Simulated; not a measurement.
Given:

BaInHO2:
```cif
data_HBaInO2
_chemical_formula_sum 'Ba1 In1 O2 H1'
_space_group_name_H-M_alt 'P4/mmm'
_space_group_IT_number 123
_space_group_name_Hall '-P 4 2'
_cell_length_a 4.28398
_cell_length_b 4.28398
_cell_length_c 3.88065
_cell_angle_alpha 90.000
_cell_angle_beta 90.000
_cell_angle_gamma 90.000
loop_
_atom_site_label
_atom_site_type_symbol
_atom_site_symmetry_multiplicity
_atom_site_Wyckoff_symbol
_atom_site_fract_x
_atom_site_fract_y
_atom_site_fract_z
_atom_site_occupancy
Ba1 Ba 1 d 0.50000 0.50000 0.50000 1
In1 In 1 a 0.00000 0.00000 0.00000 1
O1 O 2 f 0.00000 0.50000 0.00000 1
H1 H 1 b 0.00000 0.00000 0.50000 1
```

This is the PBEsol-relaxed structure.

Task: All from the unnamed program at the PBEsol level (PAW), unless another level is named. Estimate the HSE06 gap on the PBEsol cell.

Result: 2.09 eV.

Task: And the gap with spin–orbit coupling?

Result: 0.71 eV.

Task: What about the electron effective mass with spin–orbit coupling?

Result: 0.17, 0.21, 0.21 mₑ (principal values).

Task: And the valence-band maximum?

Result: at X.

Task: Predict the conduction-band minimum.

Result: at Z.

The start of the workflow was typed in or built on a structure type; neither database checked (COD, Materials Project) lists it. Whether it is the stable phase at ambient conditions was not checked. Symmetry was held in the PBEsol relaxation. At this level the phase is dynamically unstable (imaginary phonons). Scalar-relativistic: spin–orbit coupling is off unless named, which matters more the heavier the elements.

Potentials: the earlier of the program's two PAW sets. The files were generated under PBE; for other functionals the program regenerates the frozen cores, and for LDA and PBEsol the local potential too.
